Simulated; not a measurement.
Gd₂SO₂:
Space group P-3m1 (No. 164); a = b = 3.853 Å, c = 6.671 Å, α = β = 90.00°, γ = 120.00°

```
atom  site  symmetry       x       y       z
----  ----  --------  ------  ------  ------
Gd      2d       3m.  0.3333  0.6667  0.2816
O       2d       3m.  0.6667  0.3333  0.3712
S       1a      -3m.  0.0000  0.0000  0.0000
```
The run is spin-polarised.

Relaxed at zero pressure with plane-wave PAW r²SCAN.

Task: The volume is lowered by 3 % and shape and atoms relax at that volume. What pressure results, and how do the axes share the change?

Result: 3.9 GPa; a -1.0 %, b -1.0 %, c -1.1 %; the energy rises by 6 meV/atom.

Task: The gap sampled on the k-mesh is 2.97 eV before. And after?

Result: 3.02 eV.

Task: Give the new structure.

Result: 
Space group P-3m1 (No. 164); a = 3.8165 Å, b = 3.8165 Å, c = 6.5966 Å, α = 90.00°, β = 90.00°, γ = 120.00°

```tsv
atom	site	symmetry	x	y	z
Gd	2d	3m.	0.3333	0.6667	0.2802
O	2d	3m.	0.6667	0.3333	0.3705
S	1a	-3m.	0.0000	0.0000	0.0000
```

The phase is kept; no other phase was compared at this pressure.

The workflow started from an entry of the Crystallography Open Database (COD, 293 K). Whether it is the stable phase at ambient conditions was not checked. The cell was relaxed with r²SCAN under the symmetry of its start; whether a distortion lowers the energy is not shown. Spin order of the final state: ferromagnetic, which is not the ground state: in the uncompressed cell, an antiferromagnetic order of the two Gd atoms is slightly lower in energy and has a wider gap, 3.32 eV on the k-mesh. The 4f shell is in the valence, and the state reached may lie above the lowest one. Other orbital occupations within this spin state were not tried. No Hubbard U is applied. Spin–orbit coupling is left out wherever it is not named.

Potentials: the later of the program's two PAW sets.
